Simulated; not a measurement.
According to the unnamed program at the PBEsol level (PAW), CdS in the hexagonal phase (P6_3mc; Pearson symbol hP12) relaxes to a = 4.120 Å, c = 20.161 Å. Cd on 2a has 4 nearest neighbours from 2.52 Å (tetrahedral); Cd on 2b has 4 nearest neighbours from 2.52 Å (tetrahedral); Cd on 2b has 4 nearest neighbours from 2.52 Å (tetrahedral); S on 2a has 4 nearest neighbours from 2.52 Å (tetrahedral). Its formation energy from the elements is -0.63 eV/atom, with no fitted shifts.

It is gapped at this level: 1.04 eV (direct). The valence maximum lies at Γ and the conduction minimum at Γ. The screened hybrid HSE06 puts the gap at 2.20 eV. Gap from PBEsol with spin–orbit coupling: 1.02 eV. The electron mass is 0.11 mₑ (isotropic).

The bulk modulus is 61.3 GPa. The relaxed-ion elastic constants in GPa are C11 = 86.6, C12 = 53.0, C13 = 44.2, C33 = 96.0, C44 = 15.2. The elastic constants imply a Debye temperature near 219 K.

A made-up cell: these elements were put on the sites of a structure type. Its sites differ from those of the usual phase in this space group: another stacking or structure type. The cell was relaxed with PBEsol under the symmetry of its start; its stability against distortions is not shown here. The references are the lowest solids computed at this level, not always the standard phases. Spin–orbit coupling is left out wherever it is not named.

Potentials: the later of the program's two PAW sets.
